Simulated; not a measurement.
A relaxed cell of LiBH4 is given with its symmetry left out. The cell was found from a structure generator's guess, not taken from experiment.

These are results of DFT PBE, scalar-relativistic, plane waves, PAW, not measurements. Cutoff 420 eV, Γ-centred mesh, Gaussian smearing, no spin polarisation.

```
CELL_PARAMETERS angstrom
7.46181 0.00000 0.00000
0.00000 4.39060 0.00000
0.00000 0.00000 6.52129
ATOMIC_POSITIONS crystal
Li 0.65446 0.25000 0.11162
Li 0.84554 0.75000 0.61162
Li 0.15446 0.25000 0.38838
Li 0.34554 0.75000 0.88838
B 0.31950 0.25000 0.08475
B 0.18050 0.75000 0.58475
B 0.81950 0.25000 0.41525
B 0.68050 0.75000 0.91525
H 0.41207 0.25000 0.24050
H 0.72210 0.47454 0.41250
H 0.58735 0.75000 0.06970
H 0.77790 0.97454 0.91250
H 0.08793 0.75000 0.74050
H 0.72210 0.02546 0.41250
H 0.91265 0.25000 0.56970
H 0.77790 0.52546 0.91250
H 0.22210 0.02546 0.08750
H 0.27790 0.52546 0.58750
H 0.08735 0.75000 0.43030
H 0.91207 0.25000 0.25950
H 0.41265 0.25000 0.93030
H 0.22210 0.47454 0.08750
H 0.27790 0.97454 0.58750
H 0.58793 0.75000 0.75950
```

The zero of energy is the elements' standard structures at the same level (H₂ as a molecule); no fitted shifts are applied.

**Question.** Find its symmetry and describe it.

**Answer.** Pnma (No. 62). Conventional cell: a = 7.462 Å, b = 4.391 Å, c = 6.521 Å. Li is surrounded by 3 H at 1.99–2.00 Å, 6 H at 2.15–2.27 Å, 1 B at 2.33 Å and 3 B at 2.51–2.55 Å; B has 4 H at 1.22–1.23 Å, 1 Li at 2.33 Å and 3 Li at 2.51–2.55 Å; around H on a site of symmetry m lie 1 B at 1.23 Å, 3 H at 1.99–2.02 Å, 1 Li at 1.99 Å and 1 Li at 2.15 Å; around H on a site of symmetry 1 lie 1 B at 1.22 Å, 3 H at 1.97–2.01 Å, 1 Li at 2.00 Å and 1 Li at 2.25 Å; 1 more site not described.

**Question.** How far does it lie from the elements in energy?

**Answer.** −0.338 eV/atom. It lies below the elements, which doesn't yet make it stable against other compounds or structures.

**Question.** Is it a metal?

**Answer.** No, the gap on the 4×6×4 mesh is 6.98 eV.

The last run used a 4×6×4 mesh (in the run's order of axes) for its 24-atom cell and Gaussian smearing of 0.02 eV. Kohn–Sham gaps at this level usually fall short of measured ones. With hydrogen, zero-point motion can shift formation energies by some tens of meV/atom. A later test with randomly moved atoms came back to the same energy, though modes that don't fit the test's cell weren't probed.

Wall times with 24 atoms in the input, where recorded: PBE single point, 17 s; PBE cell relaxation (2 runs), 2.7 to 6.4 min each. They ran on one thread of Intel Xeon Platinum 8175M (Skylake/Cascade Lake). Launch command: `dft run input.yaml --threads 1 --pin off --max-ram 2560MiB --backend cpu --events-out ev --progress --plain --runs-dir out`. This isn't a like-for-like benchmark. The hosts were shared, and the program was a development build.
